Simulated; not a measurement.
Values for one crystal, relaxed and computed with LDA in a plane-wave PAW code; other levels are named.

* **Volume per atom**: 13.90 Å³
* **Electronic character**: metallic (no gap)
* **Poisson's ratio**: 0.32
* **Density of states at the Fermi level**: 1.1 states/eV per atom (mean over ±0.08 eV)
* **Elastic constants (relaxed ions, GPa)**: C11 = 684, C12 = 234, C13 = 274, C33 = 684, C44 = 108
* **Bulk modulus (Birch–Murnaghan fit)**: 401 GPa
* **Hill bulk and shear moduli**: 401 and 163 GPa

### Question
Which of these materials gives this?
A. Zr, bcc (W type)
B. Ir, hcp (Mg type)
C. Ca, bcc (W type)
D. Ga, α-Ga

### Answer
B, Ir, hcp (Mg type)

Space group P6_3/mmc (hcp (Mg type)). The first step of the workflow began from a Materials Project structure, measured or hypothetical; the Crystallography Open Database copy checked does not list it. It is not the phase usual at ambient conditions (space group No. 225). The cell was relaxed with LDA under the symmetry of its start; of distortions, only those at the zone centre were tested. The run is not spin-polarised. As this level gives no gap, shear constants depend on the k-mesh and smearing (Fermi–Dirac, 0.1 eV here). On the denser mesh and wider smearing of the elastic run this cell carries a stress of 0.9 GPa. Spin–orbit coupling is left out wherever it is not named.

Potentials: the later of the program's two PAW sets.
